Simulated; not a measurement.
Input:

Input:
```yaml
crystal:
  lattice:
    - [0.0, 2.8007627, -2.572680972]
    - [0.0, 2.8007627, 2.572680972]
    - [5.8825037525, 0.0, 0.0]
  atoms:
    - { symbol: Te, position: [0.0934323703, 0.9065676297, 0.0] }
    - { symbol: Te, position: [0.5934323703, 0.4065676297, 0.5] }
    - { symbol: O, position: [0.0129140929, 0.3513154633, 0.1633674108] }
    - { symbol: O, position: [0.6486845367, 0.9870859071, 0.8366325892] }
    - { symbol: O, position: [0.5129140929, 0.8513154633, 0.3366325892] }
    - { symbol: O, position: [0.1486845367, 0.4870859071, 0.6633674108] }
kpoints:
  mp_grid: { grid: [11, 11, 7] }
  band_path:
    path:
      - [[0.0, 0.0, 0.0], [0.5, 0.5, 0.0], [0.4609401496, 0.5390598504, 0.0]]  # Γ-Y-F_0
      - [[-0.4609401496, 0.4609401496, 0.0], [0.0, 0.0, 0.0], [0.0, 0.0, 0.5], [-0.4609401496, 0.4609401496, 0.5]]  # Δ_0-Γ-Z-B_0
      - [[0.4609401496, 0.5390598504, 0.5], [0.5, 0.5, 0.5], [0.5, 0.5, 0.0]]  # G_0-T-Y
      - [[0.0, 0.0, 0.0], [0.0, 0.5, 0.0], [0.0, 0.5, 0.5], [0.0, 0.0, 0.5], [0.5, 0.5, 0.5]]  # Γ-S-R-Z-T
    npoints: 10
basis: { xc_grid: 2 }
hamiltonian:
  xc: pbe
  dispersion: d3bj
  pseudopotentials: { paw: { folder: ./paw }, kind: paw }
scf:
  n_extra_bands: 12
  convergence: { dr2_threshold: 0.0000000001 }
  occupations: { method: gaussian, width: 0.05 }
checkpoint: { write: metal.run }
output:
  forces: true
  stress: true
  eigenvalues: true
  cutoff_correction: 700 eV
  dos:
    e_range: [-15.0, 12.0]
    de: 0.05
    nscf_kmesh: { grid: [16, 16, 11] }
    projected: { site_lists: { cell: [O, Te] } }
```

Output (shortened):

```
Pseudopotential: Te, paw, valence charge 16
Pseudopotential: O, paw, valence charge 6
Functional definition: PBE
Crystal: 6 atoms, lattice volume = 84.772 Å³
Basis set: ecut = 420 eV, 1683 PW (Γ), exchange–correlation on 54×54×80 points (8 copies of the dense FFT grid, shifted against one another)
Bands: 40, of which v1, the nominal top of the filled ones, is band 28 counted from 1 (27 counted from 0)
Symmetry: 4 space group operations
Space group: Aea2 (ITA 41), of the structure as read, at distance tolerance 4.4e-5 Å
k-points: 144 of 847 (time reversal used)
SCF iter   1: F=—  HF=-16226.159315 eV  |F-HF|=—  |Δ(HF+E_count)|=         —  Δρ=6.60e-2  dr2=3.44e0  ethr=3.10e-3  ⟨swp⟩=8.3  Hψ=31265  notcnv=0  defer=283
preconditioner: auto → Resta (q_TF=auto, 2.546 Å⁻¹)
SCF iter   2: F=—  HF=-16225.597507 eV  |F-HF|=—  |Δ(HF+E_count)|=   5.62e-1  Δρ=3.35e-2  dr2=3.98e-1  ethr=3.10e-3  ⟨swp⟩=3.4  Hψ=10602  notcnv=0  defer=853
preconditioner: auto → Kerker (q_TF=auto, 2.546 Å⁻¹)
SCF iter   3: F=—  HF=-16225.585563 eV  |F-HF|=—  |Δ(HF+E_count)|=   1.19e-2  Δρ=1.60e-2  dr2=1.51e-1  ethr=7.11e-4  ⟨swp⟩=3.0  Hψ=8007  notcnv=0  defer=853
SCF iter   4: F=—  HF=-16225.598240 eV  |F-HF|=—  |Δ(HF+E_count)|=   1.27e-2  Δρ=2.61e-3  dr2=4.11e-3  ethr=2.69e-4  ⟨swp⟩=2.9  Hψ=9575  notcnv=0  defer=853
SCF iter   5: F=—  HF=-16225.601966 eV  |F-HF|=—  |Δ(HF+E_count)|=   3.73e-3  Δρ=7.29e-4  dr2=4.51e-4  ethr=7.35e-6  ⟨swp⟩=2.7  Hψ=8920  notcnv=0  defer=853
SCF iter   6: F=—  HF=-16225.602655 eV  |F-HF|=—  |Δ(HF+E_count)|=   6.89e-4  Δρ=2.31e-4  dr2=7.44e-5  ethr=8.05e-7  ⟨swp⟩=2.0  Hψ=7104  notcnv=0  defer=853
SCF iter   7: F=—  HF=-16225.602816 eV  |F-HF|=—  |Δ(HF+E_count)|=   1.61e-4  Δρ=7.92e-5  dr2=7.88e-6  ethr=1.33e-7  ⟨swp⟩=2.0  Hψ=7322  notcnv=0  defer=853
SCF iter   8: F=—  HF=-16225.602825 eV  |F-HF|=—  |Δ(HF+E_count)|=   9.40e-6  Δρ=2.32e-5  dr2=5.78e-7  ethr=1.41e-8  ⟨swp⟩=2.0  Hψ=7371  notcnv=0  defer=853
SCF iter  13: F=-16225.602827 eV  HF=-16225.602827 eV  |F-HF|=1.27e-11  |Δ(HF+E_count)|=  2.73e-11  Δρ=1.60e-7  dr2=1.63e-11  ethr=1.00e-12  ⟨swp⟩=4.0  Hψ=16998  notcnv=0
SCF 1 converged in 13 iterations: F = -16225.602827 eV  dr2 = 1.63e-11
NSCF: frozen V_eff on 114 k-points
NSCF: frozen V_eff on 438 k-points
SCF converged after 13 iterations
Free energy (F): -16225.602827 eV
Harris-Foulkes:  -16225.602827 eV  (|F-HF|=1.27e-11)
Internal energy: -16225.602630 eV  (E = F + TS)
E sigma→0 (E₀):  -16225.602728 eV
Entropy (-TS):   -0.000197 eV (-0.033 meV/atom)
Estimated correction to a cutoff of 700 eV: -0.020781 eV
Fermi energy:    9.889301 eV
--- Per-component energies (eV) ---
  E_band       = -496.292753
  E_kinetic    = 1016.560034
  E_local      = -4137.013957  (includes V_loc(G=0)·N_el)
  E_nonlocal   = 330.513118
  E_hartree    = 1899.234195
  E_xc         = -534.634941
  E_vxc        = -572.814089  (∫ρ·V_xc dr)
  E_paw        = -9974.202781  (= ΣΔE_a)
  E_vpaw       = -932.009379  (= ΣTr[D̂ρ^β])
  E_aug_tail   = 0.003174  (compensation charges beyond the density's cutoff)
  E_ewald      = -4824.654169
  E_disp       = -1.407304  (pairwise vdW)
  E_smearing   = -0.000197  (= −TS)
  E_closure    = 0.000000  (closes the sum)
  Σ components = -16225.602827   (vs F -16225.602827, Δ=0.00e0)
  [band-id]    e_kinetic+e_local+e_nonlocal+2·e_hartree+e_vxc+e_vpaw+e_augmentation_tail = -496.292709   (vs E_band -496.292753, Δ=4.37e-5)
--- Forces (eV/Å), atoms counted from 1 ---
  atom   1  Te     0.00000000     0.00000000     0.00037122
  atom   2  Te     0.00000000     0.00000000     0.00037122
  atom   3  O     -0.00298817    -0.00095550    -0.00018609
  atom   4  O      0.00298817     0.00095550    -0.00018609
  atom   5  O      0.00298817    -0.00095550    -0.00018609
  atom   6  O     -0.00298817     0.00095550    -0.00018609
  max |Σ_I F_I| component: 1.92e-6 eV/Å
--- Stress (GPa, compression-positive) ---
       -0.012374       0.000000       0.000000
        0.000000       0.007444       0.000000
        0.000000       0.000000      -0.000958
  P = ⅓ Tr σ = -0.0020 GPa (-0.020 kbar)
--- Band table (eV; the first three rows and the last of 144) ---
  k-point 0: bands = ["-28.6513", "-28.6483", "-28.6128", "-28.6118", "-28.5709", "-28.5661", "-28.5449", "-28.5355", "-28.4766", "-28.4762", "-10.4185", "-8.8856", "-8.5273", "-7.6645", "-0.8235", "2.0505", "3.0166", "3.5484", "4.3338", "4.8972", "5.2697", …
  k-point 1: bands = ["-28.6512", "-28.6484", "-28.6128", "-28.6118", "-28.5707", "-28.5663", "-28.5445", "-28.5360", "-28.4766", "-28.4762", "-10.3734", "-9.0970", "-8.3506", "-7.6780", "-0.7160", "1.7962", "3.1700", "3.5329", "4.2484", "4.8298", "5.3370", …
  k-point 2: bands = ["-28.6507", "-28.6488", "-28.6126", "-28.6120", "-28.5700", "-28.5670", "-28.5432", "-28.5373", "-28.4765", "-28.4763", "-10.2405", "-9.4277", "-8.1165", "-7.7215", "-0.4062", "1.2611", "3.4262", "3.5185", "4.0907", "4.5985", "5.6009", …
  k-point 143: bands = ["-28.6535", "-28.6521", "-28.6104", "-28.6093", "-28.5674", "-28.5653", "-28.5272", "-28.5262", "-28.4790", "-28.4786", "-8.8656", "-8.8515", "-8.3545", "-8.2028", "-2.2863", "-2.1585", "3.1453", "3.2210", "4.6103", "5.1069", "5.2522", …
```

Cost: roughly 4 core-minutes on shared cores.

The start of the workflow was typed in or built on a structure type; neither database checked (COD, Materials Project) lists it. COD files the formula under space group No. 19, 61, 92, 136, so this cell is another polymorph or a model. Its standing as an ambient phase is unchecked. Symmetry was held in the PBE+D3(BJ) relaxation; whether a distortion lowers the energy is not shown. The volume moved by -59 % from the start of the relaxation. A small band overlap can be real or an error of a semilocal functional. Spin–orbit coupling is left out wherever it is not named.

Potentials: the earlier of the program's two PAW sets.

The program is a plane-wave DFT code.
